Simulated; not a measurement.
**Os, first-principles data**

Os:
Space group Fd-3m, origin choice 1 (No. 227); a = b = c = 5.5011 Å, α = β = γ = 90.00°

```
atom  site  symmetry       x       y       z
----  ----  --------  ------  ------  ------
Os      8b      -43m  0.5000  0.5000  0.5000
```
(The calculation used a cell of 2 atoms; values per cell refer to that cell.)

Space group Fd-3m (No. 227), diamond; conventional cell a = b = c = 5.501 Å, α = β = γ = 90.00°.

Method: DFT-PBEsol with PAW potentials. Geometry: relaxed at this level of theory. Other levels are named where they apply.

**Cell and energy**

```yaml
volume_per_atom: 20.81 Å³
density: 15.18 g/cm³
```

**Electronic structure**

```yaml
electronic_character: metallic (no gap)
Density of states at the Fermi level: 0.76 states/eV per atom (mean over ±0.08 eV)
Gap with spin–orbit coupling: none (metallic)
```

**Mechanics**

```yaml
Bulk modulus (Birch–Murnaghan fit): 223 GPa
Pressure derivative B′: 4.6
Elastic constants (relaxed ions, GPa): C11 = 230, C12 = 221, C44 = 9.4
mechanical_stability: stable (all eigenvalues of C positive)
hill_bulk_and_shear_moduli: 224 and 7.1 GPa
Young's modulus: 21.1 GPa
Poisson's ratio: 0.48
debye_temperature_from_the_elastic_constants: 84.6 K
```

**Phonons**

```yaml
highest_zone_centre_frequency: 245 cm⁻¹
zone_centre_stability: no imaginary mode at Γ
```

The start of the workflow was typed in or built on a structure type; neither database checked (COD, Materials Project) lists it. It is not the phase usual at ambient conditions (space group No. 194). Symmetry was held in the PBEsol relaxation. The run is not spin-polarised. As this level gives no gap, shear constants depend on the k-mesh and smearing (Fermi–Dirac, 0.1 eV here). As this level gives no gap, phonon frequencies hold no LO–TO term and depend on the k-mesh and smearing (Fermi–Dirac, 0.1 eV here). Scalar-relativistic: spin–orbit coupling is off unless named, which matters more the heavier the elements.

Potentials: the earlier of the program's two PAW sets. The files were generated under PBE; for other functionals the program regenerates the frozen cores, and for LDA and PBEsol the local potential too.
